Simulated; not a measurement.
K:
```yaml
crystal:
  lattice:
    - [2.38549, 1.37726, 11.54979]
    - [-2.38549, 1.37726, 11.54979]
    - [0.00000, -2.75452, 11.54979]
  atoms:
    - { symbol: K, position: [0.00000, 0.00000, 0.00000] }
    - { symbol: K, position: [0.77778, 0.77778, 0.77778] }
    - { symbol: K, position: [0.22222, 0.22222, 0.22222] }
```

Relaxed with r²SCAN+D4. Special points in fractions of this cell's reciprocal vectors: Γ (0.000, 0.000, 0.000); T (0.500, 0.500, 0.500); H2 (0.824, 0.176, 0.500); H0 (0.500, -0.176, 0.176); L (0.500, 0.000, 0.000); S0 (0.338, -0.338, 0.000); S2 (0.662, 0.000, 0.338); F (0.500, 0.000, 0.500).

Q: List the band energies nearest the Fermi level at these points for plane-wave PAW r²SCAN+D4.

A: In eV from the Fermi level; about four levels below and three above (degenerate sets whole), none deeper than 8.9 eV; points with the same levels are listed once.

```csv
k,below,above
Γ,-2.25 -0.94 -0.94,2.20 2.20 4.43 4.43
T,-1.91 -1.91,0.50 0.53 3.81
H2,–,0.84 0.93 1.03
L,–,0.21 0.23 0.84
S0,–,0.83 0.94 1.00
F,–,0.31 0.31 0.64
```

Space group R-3m (9R (Sm type)). The first step of the workflow began from a Materials Project structure, measured or hypothetical; the Crystallography Open Database copy checked does not list it. It is not the phase usual at ambient conditions (space group No. 229). The r²SCAN+D4 relaxation kept the symmetry of its start; whether a distortion lowers the energy is not shown. The pairwise dispersion correction was not fitted to metals.

Potentials: the later of the program's two PAW sets.
